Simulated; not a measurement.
# Notes on MgC

```
CELL_PARAMETERS angstrom
0.00000 2.21464 2.21464
2.21464 0.00000 2.21464
2.21464 2.21464 0.00000
ATOMIC_POSITIONS crystal
Mg 0.00000 0.00000 0.00000
C 0.25000 0.25000 0.25000
```

Level: PBE, no spin polarisation; 420 eV; 13×13×13 Γ-centred mesh; fermi-dirac occupations (width 0.1 eV); the program, fixed geometry.

Question: Is there a gap?

Answer: It is a metal, with about 1.9 states/eV a cell as the mean within 0.25 eV of the Fermi level, mostly C p (97 %).

Question: What is the formation energy?

Answer: 2.45 eV an atom against the elements' usual phases (free molecules for gases, crystals otherwise, with no correction for O₂ or N₂), so at this geometry it isn't bound against them. Relaxing would lower it.

Question: Describe some of the short contacts.

Answer: Mg–C at 1.92 Å: least valence density 0.44 e/Å³ and ELF 0.18 there. Both are smooth PAW fields, read partly inside the augmentation spheres.

Question: What does the stress say?

Answer: The pressure is 58.6 GPa (compression positive), so with the atoms held at these fractions the cell would first expand.

Origin: a known structure type with other elements, at an estimated volume, so it need not be a known compound. Caveats: many states at the Fermi level without spin polarisation, so a magnetic state may lie lower; atoms or cell far from equilibrium.

Run time: the run behind this (2 atoms in its input) needed 13 s of wall time on one thread (processor not recorded). The program was a development build.
